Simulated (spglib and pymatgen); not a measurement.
# Ge₂Mo in I4/mmm

Space group I4/mmm (No. 139); a = b = 3.320 Å, c = 8.186 Å, α = β = γ = 90.00°

```json
[
 {"atom": "Ge", "site": "4e", "symmetry": "4mm", "x": "0.0000", "y": "0.0000", "z": "0.3383"},
 {"atom": "Mo", "site": "2a", "symmetry": "4/mmm", "x": "0.0000", "y": "0.0000", "z": "0.0000"}
]
```

Do the factor-group analysis of the Γ-point phonons.

Point group 4/mmm, 3 atoms in the primitive cell, 9 modes. Γ = A1g + Eg + 2A2u + 2Eu. Acoustic: A2u + Eu. IR active: A2u + Eu. Raman active: A1g + Eg. Silent: none. (Labels as in phonopy's character tables, standard setting.)

Structure: Materials Project mp-10201, relaxed with DFT. By spglib and pymatgen, symprec 0.01 Å.
